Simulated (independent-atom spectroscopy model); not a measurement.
Data sheet for MnSb from an independent-atom model

Density 6.849 g/cm³ (from a cell in the Crystallography Open Database); formula mass 177 g/mol; mass fractions Mn 31.1 %, Sb 68.9 %.

**Electron-excited X-ray lines.** Line intensities are computed for a thin foil, without absorption or detector efficiency. Only a fixed set of main lines is modelled (Kα, Kβ; from Sc Lℓ, Lη, Lα, Lβ1-4,6,15, Lγ1-3; from Gd Mα and Mβ, which are rough), and Siegbahn partners within 80 eV are merged at their weighted mean. Lines under 0.5 % are left out.

Conditions: 200 keV beam, spectrum up to 20 keV.

```csv
energy (keV),assignment,relative intensity
0.556,Mn Lℓ,8.2
0.568,Mn Lη,2.4
0.637,"Mn Lα1,2",61.0
0.648,Mn Lβ1,18.9
0.720,"Mn Lβ3,4",3.7
3.188,Sb Lℓ,3.8
3.437,Sb Lη,1.2
3.604,"Sb Lα1,2",100.0
3.844,Sb Lβ1,43.7
3.915,"Sb Lβ3,4",16.8
3.980,Sb Lβ6,0.78
4.101,"Sb Lβ2,15",12.6
4.349,Sb Lγ1,5.6
4.600,"Sb Lγ2,3",3.4
5.895,"Mn Kα1,2",96.6
6.490,"Mn Kβ1,3",12.9
```

**X-ray fluorescence.** Calculated with the Sherman equation for a thick sample under monochromatic light: primary fluorescence only, ideal detector. Only a fixed set of main lines is modelled (Kα, Kβ; from Sc Lℓ, Lη, Lα, Lβ1-4,6,15, Lγ1-3; from Gd Mα and Mβ, which are rough), and Siegbahn partners within 80 eV are merged at their weighted mean. Lines under 1 keV or 0.3 % are left out.

Conditions: 12 keV photons, incidence 45°, take-off 45° from the surface.

```tsv
energy (keV)	assignment	relative intensity	depth (μm)
3.188	Sb Lℓ	0.82	1.7
3.437	Sb Lη	0.39	2.0
3.604	Sb Lα1,2	28.3	2.2
3.844	Sb Lβ1	17.0	2.5
3.915	Sb Lβ3,4	9.5	2.6
4.101	Sb Lβ2,15	4.6	2.9
4.349	Sb Lγ1	1.3	1.5
4.600	Sb Lγ2,3	0.97	1.3
5.895	Mn Kα1,2	100.0	2.0
6.490	Mn Kβ1,3	16.4	2.5
```

The depth is the 1/e sampling depth of each line in this geometry.

**Photoelectron survey.** Simulated survey. Each area is atoms × Dirac-Hartree-Slater cross section × dipole angular factor (unpolarised light) × TPP-2M mean free path, with flat transmission and tabulated elemental binding energies, so there are no chemical shifts. The TPP-2M gap parameter is set to 0, which shortens the paths if the solid is an insulator. At this photon energy non-dipole terms are ignored and TPP-2M is extrapolated. Listed are full shells bound by more than 14 eV, with kinetic energy above 150 eV and area above 1 % of the strongest (a doublet is listed only if both partners pass the cuts on binding and kinetic energy, and then whole if its stronger partner passes 1 %); Auger lines and the 2s levels of N, O and F are left out, and shallow levels are bands in real solids.

Conditions: photon energy 2984.3 eV, 90° between source and analyser.

```
binding energy (eV)  assignment  relative intensity
               32.1    Sb 4d5/2                11.3
               33.3    Sb 4d3/2                 8.1
               47.2       Mn 3p                 9.3
               82.3       Mn 3s                 8.3
               95.6       Sb 4p                34.3
              153.2       Sb 4s                12.2
              528.2    Sb 3d5/2                75.4
              537.5    Sb 3d3/2                53.3
              638.7    Mn 2p3/2                44.2
              649.9    Mn 2p1/2                23.1
              766.4    Sb 3p3/2               100.0
              769.1       Mn 2s                45.9
              812.7    Sb 3p1/2                51.3
              940.0       Sb 3s                42.8
```

**Photon attenuation.** Computed as the mass-weighted sum of elemental attenuation coefficients from the Elam tables.

```
hν (keV)  μ/ρ (cm²/g)  half-value layer (mm)  photo (%)  coherent (%)  incoherent (%)
    2.37         1084               0.000934       99.5           0.5             0.0
    6.09        391.0                0.00259       99.1           0.9             0.0
    10.9        117.0                0.00865       98.2           1.7             0.1
   17.48        32.66                 0.0310       96.0           3.7             0.3
      20        22.63                 0.0447       95.1           4.5             0.4
   59.54        5.172                  0.196       93.9           3.8             2.3
     100        1.316                  0.769       85.1           6.1             8.8
     200       0.2762                   3.66       55.1           8.3            36.6
     511      0.08914                   11.4       13.3           4.3            82.5
   661.7      0.07454                   13.6        8.5           3.1            88.4
```
